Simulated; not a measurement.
Molecular dynamics of PaIr₃ (AuCu3-type structure)

Method: PBEsol, scalar-relativistic; collinear spin; PAW, 420 eV, 2×2×4 k-mesh, Gaussian smearing of 0.05 eV; PAW files: the program's generated set soft_2.

The start was a prototype's sites filled with these elements; the Crystallography Open Database holds the compound in this structure.

A 2×2×1 supercell of the relaxed crystal (16 atoms) starts from its ideal positions with Maxwell–Boltzmann velocities for 300 K; NVT with a Langevin thermostat, time step 3.0 fs.

```yaml
crystal:
  lattice:
    - [8.0734064074, 0.0, 0.0]
    - [0.0, 8.0734064074, 0.0]
    - [0.0, 0.0, 4.0367032037]
  atoms:
    - { symbol: Pa, position: [0.0, 0.0, 0.0], spin: 0.05 }
    - { symbol: Ir, position: [0.0, 0.25, 0.5] }
    - { symbol: Ir, position: [0.25, 0.25, 0.0] }
    - { symbol: Ir, position: [0.25, 0.0, 0.5] }
    - { symbol: Pa, position: [0.0, 0.5, 0.0], spin: 0.05 }
    - { symbol: Ir, position: [0.0, 0.75, 0.5] }
    - { symbol: Ir, position: [0.25, 0.75, 0.0] }
    - { symbol: Ir, position: [0.25, 0.5, 0.5] }
    - { symbol: Pa, position: [0.5, 0.0, 0.0], spin: 0.05 }
    - { symbol: Ir, position: [0.5, 0.25, 0.5] }
    - { symbol: Ir, position: [0.75, 0.25, 0.0] }
    - { symbol: Ir, position: [0.75, 0.0, 0.5] }
    - { symbol: Pa, position: [0.5, 0.5, 0.0], spin: 0.05 }
    - { symbol: Ir, position: [0.5, 0.75, 0.5] }
    - { symbol: Ir, position: [0.75, 0.75, 0.0] }
    - { symbol: Ir, position: [0.75, 0.5, 0.5] }
basis:
  ecutwfc: 420
  ecutrho_ratio: 4
kpoints:
  mp_grid: { grid: [2, 2, 4] }
hamiltonian:
  xc: pbesol
scf:
  occupations: { method: gaussian, width: 0.05 }
  lower_state_search: "off"
output:
  forces: true
  stress: true
  eigenvalues: true
  populations: true
magnetization:
  spin_polarized: true
md:
  timestep: 3.0
  n_steps: 30
  ensemble: nvt_langevin
  temperature: 300
  initial_velocities: maxwell_boltzmann
  seed: 374203
```

Launched as:
```sh
dft run input.yaml --threads 8 --pin off --max-ram 12288MiB --backend cpu --events-out ev --progress --plain --runs-dir out
```

Question: How do temperature, potential energy and pressure develop over the first steps?

Answer: Kinetic energy flows into the lattice: the temperature goes from 281 K to a minimum of 141 K at 45 fs and stands at 211 K after 90 fs, with the potential energy 26 meV/atom over the start. Starting from the bottom of their wells, the modes swing together and trade kinetic for potential energy, and the thermostat adds or takes energy besides: kinetic plus potential energy has changed by 16 meV/atom at the last step. On so few atoms its random kicks make the temperature jump from step to step. The run is far too short for thermal averages. The temperature counts 3N degrees of freedom, and the pressure holds the kinetic part.

```tsv
t (fs)	T (K)	E_pot − E_pot(0) (meV/atom)	P (GPa)	rms shift (Å)
0.0	281	0.0	0.60	0.000
9.0	263	1.6	0.64	0.016
18.0	269	6.1	0.83	0.032
27.0	203	12.4	1.02	0.046
36.0	178	18.4	1.23	0.057
45.0	141	22.6	1.36	0.065
54.0	181	24.8	1.48	0.070
63.0	188	26.1	1.52	0.074
72.0	178	25.9	1.50	0.077
81.0	227	25.6	1.52	0.079
90.0	211	25.5	1.50	0.081
```

Question: At t = 72.0 fs the atoms stand as follows. Give the forces (eV/Å).
```xyz
16
Lattice="8.073 0.000 0.000 0.000 8.073 0.000 0.000 0.000 4.037" Properties=species:S:1:pos:R:3 pbc="T T T"
Pa   -0.038   -0.031    0.025
Ir    0.046    1.964    2.009
Ir    2.006    2.049   -0.041
Ir    1.981   -0.010    1.978
Pa   -0.018    4.053    0.017
Ir    0.004    6.054    2.103
Ir    1.988    6.113   -0.014
Ir    2.008    4.078    2.098
Pa    4.010    0.044   -0.064
Ir    3.951    2.071    1.914
Ir    6.061    2.003    0.009
Ir    6.018    0.049    1.987
Pa    4.026    4.008    0.061
Ir    4.045    6.116    2.045
Ir    5.995    6.022    0.059
Ir    6.028    3.985    2.094
```

Answer: 
```tsv
atom	Fx	Fy	Fz
Pa1	-0.01	0.35	-0.31
Ir2	-0.82	0.62	0.21
Ir3	-0.33	-0.25	0.30
Ir4	0.27	0.19	0.14
Pa5	0.00	-0.30	0.46
Ir6	-0.67	-0.17	-0.69
Ir7	0.41	-0.59	0.45
Ir8	-0.06	-0.02	-0.74
Pa9	0.10	-0.36	0.51
Ir10	0.72	-0.65	1.26
Ir11	-0.03	0.20	-0.10
Ir12	0.16	-0.50	0.24
Pa13	-0.15	1.07	-0.74
Ir14	-0.25	-0.53	-0.18
Ir15	0.38	0.33	-0.28
Ir16	0.27	0.61	-0.53
```

It ran for 6.6 min on 8 threads of Arm Neoverse V2, on a shared host, peak memory 2.1 GiB.

For elements this heavy, spin–orbit coupling would shift levels and gaps; it isn't included here. The starting moments died out; a magnetic state reached from other starts isn't excluded. The k-mesh is coarse, so small energy differences aren't converged.
